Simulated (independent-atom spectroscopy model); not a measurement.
**Data sheet for YbBi₂ClO₄ from an independent-atom model**

Density 8.84 g/cm³ (from a cell in the Crystallography Open Database); formula mass 690 g/mol; mass fractions Yb 25.1 %, Bi 60.5 %, Cl 5.1 %, O 9.3 %.

**X-ray fluorescence.** Simulated primary fluorescence of a thick homogeneous sample (Sherman equation, xraylib cascade cross sections); no secondary enhancement or detector response. Only a fixed set of main lines is modelled (Kα, Kβ; from Sc Lℓ, Lη, Lα, Lβ1-4,6,15, Lγ1-3; from Gd Mα and Mβ, which are rough), and Siegbahn partners within 80 eV are merged at their weighted mean. Lines under 1 keV or 0.3 % are left out.

Conditions: 22.163 keV photons, incidence 60°, take-off 40° from the surface.

| energy (keV) | assignment | relative intensity | depth (μm) |
| --- | --- | --- | --- |
| 2.422 | Bi Mα1,2 | 2.3 | 0.56 |
| 2.525 | Bi Mβ | 1.5 | 0.61 |
| 6.545 | Yb Lℓ | 0.36 | 2.1 |
| 7.411 | Yb Lα1,2 | 10.6 | 2.7 |
| 8.313 | Yb Lβ4 | 1.8 | 3.5 |
| 8.402 | Yb Lβ1 | 8.5 | 3.6 |
| 8.537 | Yb Lβ3 | 2.6 | 3.7 |
| 8.757 | Yb Lβ2,15 | 2.5 | 3.9 |
| 9.419 | Bi Lℓ | 5.3 | 3.6 |
| 9.780 | Yb Lγ1 | 1.7 | 3.9 |
| 10.121 | Yb Lγ2,3 | 1.1 | 3.8 |
| 10.731 | Bi Lα2 | 11.1 | 4.0 |
| 10.839 | Bi Lα1 | 100.0 | 4.1 |
| 11.712 | Bi Lη | 2.0 | 4.8 |
| 12.480 | Bi Lβ6 | 1.9 | 5.4 |
| 12.691 | Bi Lβ4 | 8.4 | 5.5 |
| 12.976 | Bi Lβ2,15 | 30.2 | 5.7 |
| 13.024 | Bi Lβ1 | 90.6 | 5.8 |
| 13.211 | Bi Lβ3 | 9.7 | 5.9 |
| 15.248 | Bi Lγ1 | 17.3 | 5.3 |
| 15.582 | Bi Lγ2 | 2.2 | 5.6 |
| 15.709 | Bi Lγ3 | 2.6 | 5.6 |

The depth is the 1/e sampling depth of each line in this geometry.

**Photoelectron survey.** Simulated without chemical shifts from Dirac-Slater cross sections, dipole angular factors and TPP-2M paths; analyser transmission is flat. The TPP-2M gap parameter is set to 0, which shortens the paths if the solid is an insulator. At this photon energy non-dipole terms are ignored and TPP-2M is extrapolated. Listed are full shells bound by more than 14 eV, with kinetic energy above 150 eV and area above 1 % of the strongest (a doublet is listed only if both partners pass the cuts on binding and kinetic energy, and then whole if its stronger partner passes 1 %); Auger lines and the 2s levels of N, O and F are left out, and shallow levels are bands in real solids.

Conditions: photon energy 2984.3 eV, 45° between source and analyser.

```
binding energy (eV)  assignment  relative intensity
               23.8    Bi 5d5/2                 7.6
               24.1    Yb 5p3/2                 1.4
               26.9    Bi 5d3/2                 5.6
               30.3    Yb 5p1/2                0.77
               92.6    Bi 5p3/2                 7.2
              119.0    Bi 5p1/2                 3.4
              157.0    Bi 4f7/2                26.0
              159.3       Bi 5s                 2.9
              162.3    Bi 4f5/2                20.7
              182.4    Yb 4d5/2                13.8
              191.2    Yb 4d3/2                 9.8
              200.0    Cl 2p3/2                 1.5
              202.0    Cl 2p1/2                0.75
              270.0       Cl 2s                 2.7
              339.7    Yb 4p3/2                10.6
              388.7    Yb 4p1/2                 5.3
              440.1    Bi 4d5/2                53.8
              464.0    Bi 4d3/2                38.3
              480.5       Yb 4s                 4.0
              532.0        O 1s                11.2
              678.8    Bi 4p3/2                30.9
              805.2    Bi 4p1/2                12.8
              939.0       Bi 4s                 9.4
             1528.0    Yb 3d5/2                56.1
             1576.0    Yb 3d3/2                39.1
             1950.0    Yb 3p3/2                23.1
             2173.0    Yb 3p1/2                 8.9
             2398.0       Yb 3s                 4.5
             2580.0    Bi 3d5/2               100.0
             2688.0    Bi 3d3/2                60.3
             2822.0       Cl 1s                 6.6
```

**Photon attenuation.** Mixture-rule values, computed from tabulated elemental coefficients (Elam et al. 2002): photoabsorption, coherent and incoherent scattering.

```
hν (keV)  μ/ρ (cm²/g)  half-value layer (mm)  photo (%)  coherent (%)  incoherent (%)
    34.4        16.85                 0.0465       93.8           5.6             0.6
      50        6.388                  0.123       89.9           8.5             1.6
      80        3.288                  0.238       89.0           7.7             3.3
     100        4.471                  0.175       93.7           3.9             2.4
   122.1        2.707                  0.290       91.6           4.6             3.9
   140.5        1.910                  0.410       89.6           5.1             5.3
     155        1.501                  0.523       87.9           5.4             6.7
     162        1.347                  0.582       87.0           5.6             7.4
     200       0.8155                  0.962       82.1           6.3            11.6
     511       0.1404                   5.59       43.8           6.4            49.8
```
